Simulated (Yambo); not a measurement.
Yambo input for a free-standing MoS2 monolayer (symmetry P-6m2, slab cell 16.1 Å high) (a = b = 3.1543 Å, c = 16.1000 Å, α = β = 90.00°, γ = 120.00°), on PBE (pw.x of Quantum ESPRESSO, ONCV potentials, no spin-orbit coupling) wavefunctions on a 24×24×1 mesh:

```
rim_cut
optics
chi
dipoles
kernel
RandQpts= 1000000
RandGvec= 2 Ry
CUTGeo= "slab z"
FFTGvecs= 30 Ry
Chimod= "HARTREE"
NGsBlkXd= 2 Ry
% QpntsRXd
 1 | 1 |
%
% BndsRnXd
 2 | 38 |
%
GrFnTpXd= "R"
% EnRngeXd
 0.0 | 20.0 | eV
%
% DmRngeXd
 0.2 | 0.2 | eV
%
CGrdSpXd= 50
ETStpsXd= 161
% LongDrXd
 1.0 | 0.0 | 0.0 |
%
```

First lines of the file o-*.alpha_q1_inv_rpa_dyson:

```
Polarizability  ( -<<X>> ) @ Q(1):   1.00000000     0.00000000     0.00000000    [q->0 direction]
#
# Polarizability units: length
#
# [ X ] Hartree size     :   57
# [GEN] GF Energies     : Perdew, Burke & Ernzerhof(X)+Perdew, Burke & Ernzerhof(C)
# [GEN] Green`s Function     : Retarded
#
# [GEN] Gauge     : Length
# [GEN] [r,Vnl] included     : yes
#
#    E[1] [eV]     Im(alpha)     Re(alpha)     Im(alpha_o)     Re(alpha_o)
#
     0.000000     -0.17970E-11     13.04343     -0.88828E-17     13.60596
     0.125000     0.059559     13.06159     0.062835     13.62511
     0.250000     0.120659     13.11652     0.127334     13.68303
     0.375000     0.184968     13.20958     0.195301     13.78121
     0.500000     0.254432     13.34317     0.268847     13.92222
     0.625000     0.331485     13.52088     0.350622     14.10995
     0.750000     0.419361     13.74785     0.444160     14.34997
     0.875000     0.522622     14.03121     0.554465     14.65002
     1.000000     0.648087     14.38084     0.689055     15.02084
     1.125000     0.806644     14.81047     0.859981     15.47741
     1.250000     1.017030     15.33916     1.088068     16.04058
     1.375000     1.314472     15.99257     1.412621     16.73841
     1.500000     1.771598     16.79817     1.914940     17.60063
     1.625000     2.541208     17.74094     2.766208     18.60807
     1.750000     3.821830     18.57745     4.185241     19.48186
     1.875000     5.363578     18.78795     5.870309     19.64428
     2.000000     6.321533     18.73174     6.902029     19.54399
     2.125000     7.317586     19.08782     8.007623     19.88178
     2.250000     8.342998     19.57461     9.162106     20.36823
     2.375000     9.869350     20.71333     10.97733     21.51988
     2.500000     12.88031     21.91049     14.52135     22.49018
     2.625000     17.61538     21.66227     19.75658     21.35295
     2.750000     22.53622     18.17597     24.17343     16.49888
     2.875000     24.54845     12.39338     24.74339     10.23189
     3.000000     23.63702     7.265029     22.60365     5.582950
     3.125000     20.95534     3.671953     19.25604     3.064672
     3.250000     17.86783     2.559841     16.39973     2.960966
     3.375000     16.21252     2.859762     15.25727     3.694228
     3.500000     15.87237     2.930023     15.32132     3.859771
     3.625000     15.77692     2.295198     15.45760     3.181471
     3.750000     15.28593     1.328982     15.04927     2.193337
```
(The file goes on to the top of the energy range; α is in bohr.) Convergence of the RPA response with its 24×24×1 mesh was not tested.

Geometry relaxed with PBE+D3(BJ).
